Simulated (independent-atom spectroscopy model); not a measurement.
Ion backscattering of ErP₂Ru₂

Material: ErP₂Ru₂, density 9.359 g/cm³ (from a DFT-relaxed cell). Simulated ion backscattering from a thin film (Rutherford cross sections with L'Ecuyer screening, mean atomic weights, no energy loss or resonances); ideal resolution, and atoms about as light as the ion give no peak.

Conditions: 2 MeV ⁷Li ions, scattering angle 150°.

```tsv
energy (keV)	assignment	relative intensity	kinematic factor	cross section (b/sr)
845	P	9.1	0.4227	0.685
1543	Ru	84.1	0.7714	6.35
1710	Er	100.0	0.8550	15.1
```

Task: How do the shares of the listed intensity compare with the atomic fractions?

Result: Er: 51.8 % of the intensity, 20.0 % of the atoms; Ru: 43.5 % of the intensity, 40.0 % of the atoms; P: 4.7 % of the intensity, 40.0 % of the atoms. The Rutherford cross section grows roughly as Z².
